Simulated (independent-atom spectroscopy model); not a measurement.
Simulated: angle-resolved photoelectron peak ratio of a uniform film on a substrate, with effective attenuation lengths from TPP-2M inelastic mean free paths (nominal band gaps) corrected for elastic scattering by the single-scattering albedo, Dirac-Hartree-Slater cross sections, magic-angle geometry in the dipole approximation. Angles are from the surface normal. Film La₂O₃ (6.31 g/cm³) on InP (4.81 g/cm³), photon energy 1486.7 eV, peaks La 3d5/2 (film) and In 3d5/2 (substrate).

Attenuation lengths: 1.11 nm for the film peak in the film, 1.62 nm for the substrate peak in the film and 1.98 nm in the substrate.

**Question.** The model is R = R∞·[1 − exp(−d/(L_f cos θ))]/exp(−d/(L_s cos θ)), with L_f and L_s the lengths of the film and substrate peaks in the film, and R∞ = 1.378 the ratio of the two bulk signals. How thick is the film?

| emission angle (°) | film/substrate ratio |
| --- | --- |
| 0 | 2.13 |
| 10 | 2.17 |
| 20 | 2.31 |
| 30 | 2.59 |
| 40 | 3.09 |
| 45 | 3.48 |
| 50 | 4.04 |
| 55 | 4.88 |

**Answer.** d = 1.3 nm. At normal emission 1 − exp(−d/L_f) = 0.691 and exp(−d/L_s) = 0.447, which gives R ≈ 2.13.
